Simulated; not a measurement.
**PaBi in the WC-type structure**

The computed numbers are results of PBEsol, scalar-relativistic (collinear spin) in a plane-wave PAW code at 420 eV, 10×10×8 k-mesh, Gaussian smearing of 0.05 eV. The datasets are the program's generated set soft_2.

```
Pa Bi
1.0
     3.88431    0.00000    0.00000
    -1.94215    3.36391    0.00000
     0.00000    0.00000    4.43202
Pa Bi
1 1
Direct
  0.00000 0.00000 0.00000
  0.66667 0.33333 0.50000
```

This is a trial structure: such lanthanide and actinide compounds mostly take the rock-salt structure.

Magnetic state: ferromagnetic, site spin moments Pa 0.20 μB.

Path: Γ–M–K–Γ–A–L–H–A | L–M | H–K, with Γ = (0.000, 0.000, 0.000), M = (0.500, 0.000, 0.000), K = (0.333, 0.333, 0.000), A = (0.000, 0.000, 0.500), L = (0.500, 0.000, 0.500), H = (0.333, 0.333, 0.500) in reciprocal vectors of the calculation's cell.

Problem. Is it a metal or an insulator, and if it has a gap, where are the band edges on this path?

Solution. A metal: bands cross the Fermi level.

Bands as a text map, energy in eV from the Fermi level (dashes), each leg drawn with the same width, + spin up, o spin down, # both:
```
  2.79 |   +#        o#####    #        #            #           #       +#
  2.57 |     ###o   o+ +  +            #              o           #        
  2.36 |      #+##o#+   o#      #      +              +#          +        
  2.14 |     #   ++     +        o    o                o         #         
  1.93 |    #     #     o#       +   o#                +o                  
  1.71 |#  o       #    + o  ##o o###+                  +#      #          
  1.50 | # +        #  #  +o#  +#++#o#                  #o                 
  1.29 | o#          #o    #o       +#o   o###oo        #+##o  #         oo
  1.07 |#+ #o        o#  o# +#############+   ++##########  +##    ########
  0.86 |   o##############o     oo#oo#o################o#o#################
  0.64 |######+++++++++++##########++###+++##++++##++####+##+++++++####++++
  0.43 |#####ooooooo   oo#######++    +################+  ###oooooo###+#o  
  0.21 |  o++############++o       oooooo##########++##ooo#############o###
  0.00 |-#+#o+-------###oo#+#--ooo###++++#------+++#---++#-++o++---+++++++#
 -0.21 |#   +       #+  #+   ##++##++#   +          o   #+   +             
 -0.43 |   ooo    o#     o      o+    #o#           +o #      #            
 -0.64 |###+++####+      +############ +             +# ##     o###        
 -0.86 |    ##                o+      #o               #+      #o          
 -1.07 |## #  ##o         # ##+       #+              #       # +##        
 -1.29 | #      +#       # o#           #o     ####### #     #     #       
 -1.50 |  #       #        #             +#####           ###       #      
 -1.71 | o#             #  +#          #                                   
 -1.93 |#+ #       #      ## #                        #              #     
 -2.14 |    #                 #         #                                  
 -2.36 |     o      #  # #                      o###         ###   ####    
 -2.57 |   # +#      ##o#                      o+           o   #     ###o#
 -2.79 |       ########+  #    #         #    o+    ##      +    ##      ##
 -3.00 |                                  #  #+            #            #  
        Γ      M      K      Γ      A      L      H      AL       MH      K
```

Scalar-relativistic only: spin–orbit splittings of the heavy atoms' levels are missing. The run wasn't fully tested for a lower electronic state. Site moments are of spin, integrated over atomic spheres.

Timing: the run behind this (2 atoms in its input, 2 SCF iterations) needed 21 s (wall time) on 4 threads (processor not recorded). The program was a development build.
